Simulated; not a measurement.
Here is the system:

Starting cell, Na2Se (anti-fluorite):

```
CELL_PARAMETERS angstrom
      0.00000     3.32212     3.32212
      3.32212     0.00000     3.32212
      3.32212     3.32212     0.00000
ATOMIC_POSITIONS crystal
  Na 0.25000 0.25000 0.25000
  Na 0.75000 0.75000 0.75000
  Se 0.00000 0.00000 0.00000
```

The atoms are displaced by Q × the pattern below (from a DFPT mode at Γ, largest move 1; Q in Å), at fixed cell. It is one choice among 3 degenerate patterns.

```
atom      x      y       z
----  -----  -----  ------
Na1   0.000  0.000   1.000
Na2   0.000  0.000   1.000
Se3   0.000  0.000  -0.582
```

All values below come from LDA (plane waves to 420 eV, PAW, scalar-relativistic). k mesh 9×9×9 (Γ-centred), Fermi-Dirac smearing 0.05 eV. The energy includes the smearing's −TS. Na2Se was relaxed with its symmetry unable to fall. The zero of ΔE is the undisplaced structure.

The scan covers Q from -0.180 to 0.180 Å in 13 points.

Problem. Which space group does the distorted structure have?

Solution. I4mm (No. 107), lowered from Fm-3m.

Problem. Is the energy the same for equal positive and negative displacements?

Solution. Even: the same for both signs.

Problem. What is the energy change at Q = 0.180 Å?

Solution. 122.0 meV/cell.

Problem. What harmonic wavenumber does the curvature at Q = 0 give?

Solution. 169 cm⁻¹.

(For displaced atoms, the force is minus the slope of the energy, and its curvature is a force constant, which sets phonon frequencies.)
